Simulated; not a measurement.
AgRhO2:
Space group R-3m, hexagonal axes (No. 166); a = b = 3.024 Å, c = 18.342 Å, α = β = 90.00°, γ = 120.00°

```csv
atom,site,symmetry,x,y,z
Ag,3a,-3m,0.0000,0.0000,0.0000
Rh,3b,-3m,0.0000,0.0000,0.5000
O,6c,3m,0.0000,0.0000,0.1125
```
(The calculation used a cell of 4 atoms; values per cell refer to that cell.)

Relaxed at zero pressure with plane-wave PAW LDA.

Task: The volume is lowered by 6 % and shape and atoms relax at that volume. What pressure results, and how do the axes share the change?

Result: 12.7 GPa; a -2.7 %, b -2.7 %, c -0.6 %; the energy rises by 27 meV/atom.

Task: Give the new structure.

Result: 
Space group R-3m, hexagonal axes (No. 166); a = 2.9414 Å, b = 2.9414 Å, c = 18.2289 Å, α = 90.00°, β = 90.00°, γ = 120.00°

```json
[
 {"atom": "Ag", "site": "3a", "symmetry": "-3m", "x": "0.0000", "y": "0.0000", "z": "0.0000"},
 {"atom": "Rh", "site": "3b", "symmetry": "-3m", "x": "0.0000", "y": "0.0000", "z": "0.5000"},
 {"atom": "O", "site": "6c", "symmetry": "3m", "x": "0.0000", "y": "0.0000", "z": "0.1108"}
]
```

The phase is kept; no other phase was compared at this pressure.

The workflow started from a Materials Project entry (that database holds measured and hypothetical structures alike); the Crystallography Open Database copy checked does not list it. Whether it is the stable phase at ambient conditions was not checked. The cell was relaxed with LDA under the symmetry of its start; of distortions, only those at the zone centre were tested. No spin polarisation was allowed.

Potentials: the later of the program's two PAW sets.
